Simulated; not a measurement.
The end point of a relaxation of Ru. Space group P6₃/mmc (No. 194), hcp (Mg type). Level of theory: r2SCAN (plane waves to 500 eV, PAW, scalar-relativistic).

```xyz
2
Lattice="2.7058 0.0000 0.0000 -1.3529 2.3433 0.0000 0.0000 0.0000 4.2623" Properties=species:S:1:pos:R:3 pbc="T T T"
Ru     0.0000     1.5622     3.1967
Ru     1.3529     0.7811     1.0656
```

```yaml
volume_per_atom: 13.51 Å³
band_gap: zero (metallic)
Density of states at the Fermi level: about 0.77 states/eV/atom (0.05 eV Fermi–Dirac broadening, 20×20×11 k-mesh)
shortest_distances: Ru–Ru 2.64 Å
k-mesh: 20×20×11
```

No spin polarisation in the result.

The run could not lose the symmetry of its start.

It was reached from a disturbed copy of a I4/mmm (No. 139) cell (AFLOW prototype A_tI2_139_a (A_a)), against which it lies -0.58 eV/atom.
